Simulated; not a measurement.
The relaxed structure here is a generated cell of BW2: the first start was made by placing the elements on the sites of a structure type, and the end was not matched to a known phase here, so it may be hypothetical.

One stationary structure of BW2. Space group P4₂/mnm (No. 136), AFLOW prototype A2B_tP6_136_f_a (C4, as in TiO2). All values below come from PBE (plane waves to 420 eV, PAW, scalar-relativistic).

```cif
data_B2W4
_chemical_formula_sum 'B2 W4'
_space_group_name_H-M_alt 'P42/mnm'
_space_group_IT_number 136
_space_group_name_Hall '-P 4n 2n'
_cell_length_a 5.12045
_cell_length_b 5.12045
_cell_length_c 3.09659
_cell_angle_alpha 90.000
_cell_angle_beta 90.000
_cell_angle_gamma 90.000
loop_
_atom_site_label
_atom_site_type_symbol
_atom_site_symmetry_multiplicity
_atom_site_Wyckoff_symbol
_atom_site_fract_x
_atom_site_fract_y
_atom_site_fract_z
_atom_site_occupancy
B1 B 2 a 0.00000 0.00000 0.00000 1
W1 W 4 g 0.20543 0.20543 0.50000 1
```

```yaml
volume_per_atom: 13.53 Å³
density: 15.48 g/cm³
band_gap: zero (metallic)
Density of states at the Fermi level: about 0.59 states/eV/atom (0.05 eV Fermi–Dirac broadening, 9×9×15 k-mesh)
shortest_distances: B–W 2.13 Å; W–W 2.98 Å; B–B 3.10 Å
k-mesh: 9×9×15
```

Band energies at high-symmetry points (eV from the Fermi level; labels of this space group; no spin-orbit coupling), from −5 eV up to 1.1 eV:

```json
[
 {"point": "Γ", "energies": "-4.77 -3.45 -3.41 -3.41 -1.52 -1.19 -1.07 -0.66 -0.59 -0.59 -0.51 0.30 0.30 0.37"},
 {"point": "X", "energies": "-4.43 -4.43 -3.55 -3.55 -3.52 -3.52 -2.31 -2.31 -0.13 -0.13 -0.08 -0.08 0.62 0.62"},
 {"point": "M", "energies": "-4.41 -4.41 -3.19 -3.19 -3.03 -3.03 -2.82 -2.82 -0.59 -0.59 -0.21 -0.21 0.79 0.79 0.85 0.85"},
 {"point": "Z", "energies": "-4.22 -4.22 -3.49 -3.49 -3.04 -3.04 -2.99 -2.99 -2.45 -2.45"},
 {"point": "R", "energies": "-3.87 -3.87 -3.64 -3.64 -2.91 -2.91 -2.70 -2.70 -2.02 -2.02"},
 {"point": "A", "energies": "-4.65 -4.65 -3.96 -3.96 -2.90 -2.90 -1.73 -1.73 -1.11 -1.11 -0.28 -0.28"}
]
```

The calculation was done without spin polarisation, so magnetic order was not tested.

The run could not lose the symmetry of its start: the end is stationary, and may be a saddle point rather than a minimum.
